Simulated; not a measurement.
Crystals of one structure type (fcc (Cu type)), relaxed and computed with r²SCAN in a plane-wave PAW code.

```
crystal  a (Å)                               spin order and moments (μB)
-------  -----  --------------------------------------------------------
Li       4.375                                        not spin-polarised
Al       3.991                                        not spin-polarised
Ca       5.567                                        not spin-polarised
Ni       3.480  ferromagnetic; net 0.75 per atom; largest site about 0.8
Cu       3.578                                        not spin-polarised
Rh           …                                        not spin-polarised
Au       4.124                                        not spin-polarised
Pb       4.996                                        not spin-polarised
```

Complete the blanks.


- Rh, a (Å): 3.800

Spin orders computed, not proven ground states: Ni, fcc (Cu type) ferromagnetic. Not the usual ambient phase: Li, fcc (Cu type). All cells were relaxed under the symmetry of their starts (and spin orders); stability against distortions was not tested throughout. Rows with no word on spin ran without spin polarisation. Spin–orbit coupling is left out wherever it is not named.

Potentials: the earlier of the program's two PAW sets. The files were generated under PBE; for other functionals the program regenerates the frozen cores, and for LDA and PBEsol the local potential too.
